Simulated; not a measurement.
MgF$_{2}$ (rutile, P4_2/mnm) under volume change, the unnamed program at the LDA level (PAW), shape and atoms relaxed at each volume.

```
V (Å³/atom)  E − E(relaxed) (meV/atom)  P (GPa)  gap on the k-mesh (eV)
-----------  -------------------------  -------  ----------------------
9.480                             35.0    13.03                    7.78
9.793                              [?]      [?]                     [?]
10.105                             3.5     3.65                    7.31
10.418                             0.0     0.00                    7.09
10.730                             3.1    -3.10                    6.89
11.043                             [?]      [?]                     [?]
11.355                            25.1    -7.90                    6.52
```

Complete the blanks.


- 9.793, E − E(relaxed) (meV/atom): 14.7
- 9.793, P (GPa): 7.95
- 9.793, gap on the k-mesh (eV): 7.54
- 11.043, E − E(relaxed) (meV/atom): 11.8
- 11.043, P (GPa): -5.71
- 11.043, gap on the k-mesh (eV): 6.70

What does a third-order Birch–Murnaghan fit give for V₀, B₀ and B′?

V₀ = 10.42 Å³/atom, B₀ = 112 GPa, B′ = 4.5.

How does the gap respond to pressure near equilibrium?

dE_g/d ln V ≈ -7.0 eV, so dE_g/dP = −(dE_g/d ln V)/B₀ ≈ 62 meV/GPa (for the gap sampled on this mesh).

The cell was relaxed with LDA under the symmetry of its start.

Potentials: the later of the program's two PAW sets.
